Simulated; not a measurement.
A starting guess for BN:

```xyz
2
Lattice="0.0000 1.8624 1.8624 1.8624 0.0000 1.8624 1.8624 1.8624 0.0000" Properties=species:S:1:pos:R:3 pbc="T T T"
N      2.7936     2.7936     2.7936
B      0.0000     0.0000     0.0000
```

Problem. What pressure does r²SCAN in a plane-wave PAW code find here?

Solution. -31.0 GPa.

Problem. Cell and atoms are relaxed under the start's symmetry. What changes?

Solution. The volume shrinks by 9.0 % and the energy changes by -61 meV/atom; space group F-43m. Structure at the end of this first relaxation, on an 11×11×11 k-mesh:
```xyz
2
Lattice="0.0000 1.8048 1.8048 1.8048 0.0000 1.8048 1.8048 1.8048 0.0000" Properties=species:S:1:pos:R:3 pbc="T T T"
N      2.7072     2.7072     2.7072
B      0.0000     0.0000     0.0000
```

The r²SCAN relaxation kept the symmetry of its start.

Potentials: the later of the program's two PAW sets.
